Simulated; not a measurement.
Polymorphs of HfC, each relaxed with the unnamed program at the r²SCAN level (PAW):

A: P6_3/mmc (h-BN type, flat layers with Hf above C), a = 3.8400 Å, b = 3.8400 Å, c = 4.6275 Å, α = 90.00°, β = 90.00°, γ = 120.00°

B: P-6m2, a = b = 3.227 Å, c = 2.902 Å, α = β = 90.00°, γ = 120.00°

C: zinc blende (F-43m), a = 5.027 Å, b = 5.027 Å, c = 5.027 Å, α = 90.00°, β = 90.00°, γ = 90.00°

D: Pm-3m (NbO type, three Hf and three C per cell), a = b = c = 4.5501 Å, α = β = γ = 90.00°

Put the candidates in order of energy per atom at 0 K, lowest first, for r²SCAN.

A (+0 meV/atom), C (+376 meV/atom), B (+554 meV/atom), D (+1310 meV/atom)

Give each one's gap.

A no gap; B no gap; C 0.57 eV; D no gap.

Hypothetical cells: A, B and C started from typed or built cells, D from Hf and C put on the sites of the NbO type. Not the usual ambient phase: A; B; C; D. All cells were relaxed under the symmetry of their starts (and spin orders); stability against distortions was not tested throughout. Rows with no word on spin ran without spin polarisation. Scalar-relativistic: spin–orbit coupling is off unless named, which matters more the heavier the elements.

Energies hold the estimated change up to a 700 eV cutoff; steps of a few meV lie near the error of the meshes.

Potentials: the earlier of the program's two PAW sets.
